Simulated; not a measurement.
## How the gradients follow the element M in K3ZnH5 and its analogues

Method: Kohn–Sham DFT, r2SCAN, plane waves and PAW, scalar-relativistic, 500 eV cutoff. The cells come from the COD and the Materials Project (computed, not necessarily observed phases), with the atoms as given or relaxed (PBE, cell held). Spin–orbit coupling is left out, which moves gradients at and beside heavy atoms (Cs) by some per cent and at some sites by far more. All compounds take space group I4/mcm with the same Wyckoff sites and nearly the same cell shape, and differ in the element M (K, Rb, Cs). Sites are named by their Wyckoff letter. V_zz in 10²¹ V/m².

```csv
M,compound,source,cell edges (Å),first shell of H on l,H on l: V_zz (η),Zn on b: V_zz (η),M on a: V_zz (η)
K,K3ZnH5,"COD, relaxed","7.582, 11.167",1 Zn at 1.66 Å; also 5 K at 2.77–3.16 Å,?,?,?
Rb,Rb3ZnH5,MP,"7.845, 11.610",1 Zn at 1.65 Å; also 5 Rb at 2.94–3.28 Å,0.72 (0.01),-0.83 (0.00),-3.48 (0.00)
Cs,Cs3ZnH5,MP,"8.248, 12.213",1 Zn at 1.66 Å; also 3 Cs at 3.18–3.23 Å,0.69 (0.01),-0.75 (0.00),-4.71 (0.00)
```

Q: Estimate the values withheld for K3ZnH5.

A: H on l: 0.70 (0.02); Zn on b: -0.90 (0.00); K on a: -1.78 (0.00).

Timing: 3 timed runs behind this (inputs of 18 atoms) took 29 s to 2 min of wall time each, on one thread of Arm Neoverse V1 or Intel Xeon 6975P-C (Granite Rapids). Launch command: `dft run input.yaml --threads 1 --pin off --max-ram 2560MiB --backend cpu --events-out ev --progress --plain --runs-dir out`. The hosts were shared, and the program was a development build.
